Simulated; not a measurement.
Cr2SiC:
```
Cr2SiC
1.0
    2.83492     0.00000     0.00000
   -1.41746     2.45511     0.00000
    0.00000     0.00000    11.82584
Cr Si C
4 2 2
Cartesian
  1.41746   0.81837  10.76504
  0.00000   1.63674   1.06080
  0.00000   1.63674   4.85212
  1.41746   0.81837   6.97372
  1.41746   0.81837   2.95646
  0.00000   1.63674   8.86938
  0.00000   0.00000   0.00000
  0.00000   0.00000   5.91292
```
The run started spin-polarised and ended ferromagnetic, with 0.96 μB per cell on a 16×16×4 k-mesh.

Relaxed with PBEsol. Special points in fractions of this cell's reciprocal vectors: Γ (0.000, 0.000, 0.000); M (0.500, 0.000, 0.000); K (0.333, 0.333, 0.000); A (0.000, 0.000, 0.500); L (0.500, 0.000, 0.500); H (0.333, 0.333, 0.500).

Task: List the band energies nearest the Fermi level at these points for the unnamed program at the PBEsol level (PAW).

Result: In eV from the Fermi level; about four levels below and three above (degenerate sets whole), none deeper than 8.9 eV; points with the same levels are listed once.

```csv
k,below,above
Γ ↑,-0.61 -0.61 -0.47 -0.47,0.30 0.30 0.43 0.43
M ↑,-3.19 -3.09 -0.41 -0.15,0.11 0.23 0.53
K ↑,-2.30 -1.15 -0.16 -0.16,0.11 0.11 0.47
A ↑,-0.55 -0.55 -0.55 -0.55,0.37 0.37 0.37 0.37
L ↑,-3.14 -3.14 -0.19 -0.19,0.07 0.07 0.58 0.58
H ↑,-1.73 -1.73 -0.27 -0.27,0.29 0.29 0.83 0.83
Γ ↓,-0.46 -0.46 -0.32 -0.32,0.47 0.47 0.60 0.60
M ↓,-3.35 -3.12 -2.99 -0.27,0.15 0.26 0.58
K ↓,-2.17 -1.02 -0.01 -0.01,0.46 0.46 0.61
A ↓,-0.40 -0.40 -0.40 -0.40,0.54 0.54 0.54 0.54
L ↓,-3.04 -3.04 -0.05 -0.05,0.39 0.39 0.77 0.77
H ↓,-1.61 -1.61 -0.07 -0.07,0.60 0.60 1.04 1.04
```

Space group P6_3/mmc. The first step of the workflow began from a Materials Project structure, measured or hypothetical; the Crystallography Open Database copy checked does not list it. Whether it is the stable phase at ambient conditions was not checked. The PBEsol relaxation kept the symmetry of its start; its stability against distortions is not shown here. The final state is ferromagnetic, the only order run, not a proven ground state.

Potentials: the later of the program's two PAW sets.
